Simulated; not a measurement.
Consider the following.

AlN:
```cif
data_Al4N4
_chemical_formula_sum 'Al4 N4'
_space_group_name_H-M_alt 'Fm-3m'
_space_group_IT_number 225
_space_group_name_Hall '-F 4 2 3'
_cell_length_a 4.06981
_cell_length_b 4.06981
_cell_length_c 4.06981
_cell_angle_alpha 90.000
_cell_angle_beta 90.000
_cell_angle_gamma 90.000
loop_
_atom_site_label
_atom_site_type_symbol
_atom_site_symmetry_multiplicity
_atom_site_Wyckoff_symbol
_atom_site_fract_x
_atom_site_fract_y
_atom_site_fract_z
_atom_site_occupancy
Al1 Al 4 a 0.00000 0.00000 0.00000 1
N1 N 4 b 0.50000 0.50000 0.50000 1
```
(The calculation used a cell of 2 atoms; values per cell refer to that cell.)

This is the PBE-relaxed structure.

**Question.** All from DFT-PBE with PAW potentials, unless another level is named. Give the formation energy from the elements (no fitted shifts).

**Answer.** -1.19 eV/atom.

**Question.** Next, the electron effective mass?

**Answer.** 0.33, 0.33, 0.58 mₑ (principal values).

**Question.** Predict the hole effective mass, band 1 of 3 at the edge.

**Answer.** 0.93 along [100], 6.5 along [110], 2.2 along [111] (mₑ).

**Question.** And the smallest direct gap on the standard path?

**Answer.** 5.39 eV.

**Question.** Next, the valence-band maximum?

**Answer.** at Γ.

**Question.** And the weight of the valence-edge state by species (Voronoi cells)?

**Answer.** N 90 %, Al 10 %.

This is a known high-pressure phase of the composition, computed here at zero pressure and temperature. Symmetry was held in the PBE relaxation; whether a distortion lowers the energy is not shown. The references are the lowest solids computed at this level, not always the standard phases (solids in place of the gases).

Potentials: the earlier of the program's two PAW sets.
